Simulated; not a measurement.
**How much does the functional matter for the cell of Ba2Ge?**

The starting cell is an entry of the Crystallography Open Database (1973):

```yaml
crystal:
  lattice:
    - [8.38000, 0.00000, 0.00000]
    - [0.00000, 5.48000, 0.00000]
    - [0.00000, 0.00000, 10.04000]
  atoms:
    - { symbol: Ba, position: [0.51700, 0.25000, 0.67700] }
    - { symbol: Ba, position: [0.98300, 0.75000, 0.17700] }
    - { symbol: Ba, position: [0.01700, 0.25000, 0.82300] }
    - { symbol: Ba, position: [0.48300, 0.75000, 0.32300] }
    - { symbol: Ba, position: [0.65300, 0.25000, 0.08400] }
    - { symbol: Ba, position: [0.84700, 0.75000, 0.58400] }
    - { symbol: Ba, position: [0.15300, 0.25000, 0.41600] }
    - { symbol: Ba, position: [0.34700, 0.75000, 0.91600] }
    - { symbol: Ge, position: [0.25200, 0.25000, 0.09700] }
    - { symbol: Ge, position: [0.24800, 0.75000, 0.59700] }
    - { symbol: Ge, position: [0.75200, 0.25000, 0.40300] }
    - { symbol: Ge, position: [0.74800, 0.75000, 0.90300] }
```

Atoms and cell were relaxed at zero pressure with plane-wave PAW DFT (one set of PAW datasets, made under PBE, for all functionals; 420 eV, r2SCAN 500 eV; 4×6×3 Γ-centred mesh, fermi-dirac occupations of width 0.100 eV; no spin polarisation, no spin-orbit coupling, no dispersion correction), keeping the symmetry (Pnma, No. 62).

What cells and energies do LDA, PBEsol, PBE, r2SCAN give?

The relaxed conventional cells:

```json
{"functional": "LDA", "a (Å)": "8.142", "b (Å)": "5.232", "c (Å)": "9.910", "volume (Å³/atom)": "35.18", "formation energy (eV/atom)": "-0.569"}
{"functional": "PBEsol", "a (Å)": "8.280", "b (Å)": "5.323", "c (Å)": "10.024", "volume (Å³/atom)": "36.82", "formation energy (eV/atom)": "-0.543"}
{"functional": "PBE", "a (Å)": "8.521", "b (Å)": "5.447", "c (Å)": "10.195", "volume (Å³/atom)": "39.43", "formation energy (eV/atom)": "-0.514"}
{"functional": "r2SCAN", "a (Å)": "8.492", "b (Å)": "5.437", "c (Å)": "10.139", "volume (Å³/atom)": "39.01", "formation energy (eV/atom)": "-0.640"}
{"functional": "the entry", "a (Å)": "8.380", "b (Å)": "5.480", "c (Å)": "10.040", "volume (Å³/atom)": "38.42", "formation energy (eV/atom)": "–"}
```

LDA gives the smallest volume and PBE the largest, 12.1 % more, the usual order, since LDA overbinds and PBE's gradient terms loosen the lattice. Against the entry's volume: LDA -8.4 %, PBEsol -4.2 %, PBE +2.6 %, r2SCAN +1.5 %; r2SCAN comes nearest. The formation energies span 0.13 eV an atom, lowest under r2SCAN.

Caveats: each relaxation keeps the start's symmetry, so a distorted cell may lie lower; computed cells are at 0 K with fixed nuclei, while the entry holds thermal expansion, often some tenths of a per cent in volume and more in soft crystals; formation energies are at zero smearing against the elements' usual phases under the same functional, gases as free molecules, uncorrected.

Time and hardware: 5 timed runs behind this (inputs of 12 atoms) took 71 s to 2.2 min of wall time each (median 85 s), on 4 threads of Intel Xeon Platinum 8488C (Sapphire Rapids). Launch command: `dft run input.yaml --threads 4 --pin off --max-ram 10240MiB --backend cpu --events-out ev --progress --plain --runs-dir out`. The hosts were shared, so the times are rough. The program was a development build.
